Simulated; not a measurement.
**RaSi in the CsCl-type structure**

Level of theory: DFT, PBEsol, scalar-relativistic, no spin polarisation; plane waves to 600 eV with PAW datasets, Γ-centred 8×8×8 mesh, 0.05 eV Gaussian smearing. The datasets are the program's generated set soft_2.

```
CELL_PARAMETERS angstrom
4.03714 0.00000 0.00000
0.00000 4.03714 0.00000
0.00000 0.00000 4.03714
ATOMIC_POSITIONS crystal
Ra 0.00000 0.00000 0.00000
Si 0.50000 0.50000 0.50000
```

The start was a prototype's sites filled with these elements, not a measured cell.

The run above is the reference. The same cell was run again with other input settings; several of them aren't fit for production, so the rows show the settings' effect and aren't properties of the material.

```tsv
keys changed	outcome	ΔE (meV/atom)	P (GPa)	gap on the mesh (eV)	cell moment (μB)	largest force component (eV/Å)	SCF iterations	rough core-seconds	new warnings
none (reference)	converged	0.0	0.0	metal	–	0.000	–	–	–
scf.occupations.method: "gaussian" → "cold"; scf.occupations.width: 0.05 → 0.005; scf.mixing.algorithm: "msr1"; scf.mixing.beta: 0.5	converged	0.2	0.0	metal	–	0.000	6	4	–
hamiltonian.pseudopotentials: {"kind": "nc", "accuracy": "standard"}; scf.occupations.width: 0.05 → null; scf.occupations.method: "gaussian" → "tetrahedron_uncorrected"	refused	–	–	–	–	–	0	0.1	–
hamiltonian.xc: "pbesol" → "r2scan"	converged	–	2.5	metal	–	0.000	7	12	–
crystal.symmetry: {"detect": false}; basis.ecutwfc: 600 → "700 eV"	converged	-0.1	0.0	metal	–	0.000	7	50	–
scf.mixing.preconditioner: "local_kerker"; crystal.symmetry: {"detect": false}	converged	0.0	0.0	metal	–	0.000	6	40	–
```

These changes also left energy (to 0.1 meV/atom), pressure, gap, moment and forces as in the reference: scf.algorithm: "density_mixing".

ΔE is the energy with the smearing extrapolated to zero. It is left out where the change alters the Hamiltonian or the spin treatment. The varied runs start from atomic densities (corrected by the program's trained start where that serves), with the default search for lower states unless a row changes it.

(1) What happens with these changes: hamiltonian.xc: "pbesol" → "rpbe"?

(2) What happens with these changes: hamiltonian.pseudopotentials: {"kind": "paw", "source": "jth"}; scf.mixing.preconditioner: "local_kerker"?

Answers:

(1) outcome converged, P (GPa) 3.2, gap on the mesh (eV) metal, largest force component (eV/Å) 0.000, SCF iterations 7, rough core-seconds 4.

(2) outcome refused, SCF iterations 0, rough core-seconds 0.1. Message: inconsistent input (hamiltonian.pseudopotentials.source, hamiltonian.xc, hamiltonian.pseudopotentials.xc_functional): this build's library has no table of `source: jth` for `kind: paw` and the PBEsol files: it has one for `kind: paw` and the PBE files, or for `kind: paw` and the LDA files. Leave `source` out

Changing scf.algorithm only steers the path to self-consistency, so the energy stays within 0.5 meV/atom.

1 further run (cut off, refused for memory, with changed atoms or starts, or in doubt) is left out.

Of the reference: Scalar-relativistic only: spin–orbit splittings of the heavy atoms' levels are missing.

Hardware for the timed runs behind this: 4 threads of Arm Neoverse V2. The hosts were shared with other jobs. The program was a development build.
